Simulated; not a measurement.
**CmRu3 in the AuCu3-type structure**

Method: PBE, scalar-relativistic; collinear spin; PAW, 420 eV, Γ-centred 8×8×8 mesh, 0.05 eV Gaussian smearing; PAW files: the program's generated set soft_2.

```xyz
4
Lattice="4.0328 0.0000 0.0000 0.0000 4.0328 0.0000 0.0000 0.0000 4.0328" Properties=species:S:1:pos:R:3 pbc="T T T"
Cm    0.0000    0.0000    0.0000
Ru    0.0000    2.0164    2.0164
Ru    2.0164    2.0164    0.0000
Ru    2.0164    0.0000    2.0164
```

The cell came from substitution into a structure type; no database entry of this phase was matched, which doesn't show that none exists.

Magnetic state: ferromagnetic, site spin moments Cm 6.07; Ru -0.43 μB.

Path: Γ–X–M–Γ–R–X | R–M, with Γ = (0.000, 0.000, 0.000), X = (0.000, 0.500, 0.000), M = (0.500, 0.500, 0.000), R = (0.500, 0.500, 0.500) in reciprocal vectors of the calculation's cell.

Is it a metal or an insulator, and if it has a gap, where are the band edges on this path?

A metal: bands cross the Fermi level.

Bands as a text map, energy in eV from the Fermi level (dashes), each leg drawn with the same width, + spin up, o spin down, # both:
```
  5.57 |+##o +    ++#+++o+ o#+ +   o    o+        +++
  5.14 |o+o#oo++++   o oooo++o  o  + #  + ++  #ooo   
  4.71 |+o++#+oooo  #ooo+++ #+# +oo##### ooo###++ ooo
  4.29 | +  +o++++#o#####o+#+ +#o++  oo##+++   oo####
  3.86 |  o   o oo##++  ###o    +oooo##++#o oo#++    
  3.43 |  +  + oo+             o ++#+#   ++o++o      
  3.00 |   o  +++         o+       + +    ++  +      
  2.57 |   +ooo    ooooo       +o ooooo     oooo  ooo
  2.14 |++######oooooooooooo#+ooooo   ooooo#   #ooooo
  1.71 |##oo#ooo#  ooooooo#############o  #o##ooooooo
  1.29 |oo##  ++ #       +###o+o#ooo##o### +###+#    
  0.86 |++###+  ++#++++++o+##+o+o# # # #+++   ####+++
  0.43 |o++#o####++#+  +####+o+#++    #  +##   #+#+  
  0.00 |-ooo++-++#########ooo-oo+-#ooo++##++ooo-#-###
 -0.43 |    #####o+o##o+#+#     #+ + +##++##  +# #+oo
 -0.86 |  ++ o#############+  ++###o#################
 -1.29 |######+#+####oo#########o###+#######++#####oo
 -1.71 |++##++#++++##########+##++#####++#++#########
 -2.14 |   +##+##########+++   +++####+#+#######+####
 -2.57 |      #####++#####       ##   ##oo##   +#####
 -3.00 |     #   ooo#####++     #+     +##        #o#
 -3.43 |    #o#############     #      #####     ####
 -3.86 |  +########     ####   ##### +######  +###   
 -4.29 |#####o###         ###### ## #o##  o###o##    
 -4.71 |###o o           # #### o  ###      ###      
 -5.14 |    o+            #     +                    
 -5.57 |    +                  #                     
 -6.00 |  o#               #                         
        Γ      X      M      Γ      R      XR       M
```

Without a U the 5f levels of Cm lie too near the Fermi level, so their share of the states there, and what hangs on it, is overstated. Spin–orbit coupling, which matters for such heavy elements, is left out. The run wasn't fully tested for a lower electronic state. Site moments are of spin, integrated over atomic spheres. The moments were started parallel, and the real magnetic order may be another.

The run behind this (4 atoms in its input, 2 SCF iterations) took 49 s of wall time on 2 threads (processor not recorded). The program was a development build.
